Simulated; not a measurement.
Be₂B:
```yaml
crystal:
  lattice:
    - [0.00000, 2.28426, 2.28426]
    - [2.28426, 0.00000, 2.28426]
    - [2.28426, 2.28426, 0.00000]
  atoms:
    - { symbol: Be, position: [0.25000, 0.25000, 0.25000] }
    - { symbol: Be, position: [0.75000, 0.75000, 0.75000] }
    - { symbol: B, position: [0.00000, 0.00000, 0.00000] }
```

Relaxed with PBE. Special points in fractions of this cell's reciprocal vectors: Γ (0.000, 0.000, 0.000); X (0.500, 0.000, 0.500); U (0.625, 0.250, 0.625); K (0.375, 0.375, 0.750); L (0.500, 0.500, 0.500); W (0.500, 0.250, 0.750).

### Question
List the band energies nearest the Fermi level at these points for plane-wave PAW PBE.

### Answer
In eV from the Fermi level; about four levels below and three above (degenerate sets whole), none deeper than 8.9 eV; … stands for higher levels left out; points with the same levels are listed once.

```json
[
 {"k": "Γ", "below": "–", "above": "2.79 2.79 2.79"},
 {"k": "X", "below": "-7.13 -4.83 -2.51 -2.51", "above": "3.46 5.33 …"},
 {"k": "U", "below": "-6.84 -4.73 -4.33 -1.77", "above": "4.76 8.48 …"},
 {"k": "L", "below": "-8.03 -6.58", "above": "0.58 0.58 5.37 5.37"},
 {"k": "W", "below": "-6.57 -4.12 -3.90 -3.90", "above": "7.60 …"}
]
```

Space group Fm-3m (fluorite or antifluorite type). The workflow started from an entry of the Crystallography Open Database (COD). Its standing as an ambient phase is unchecked. The PBE relaxation kept the symmetry of its start; whether a distortion lowers the energy is not shown.

Potentials: the later of the program's two PAW sets.
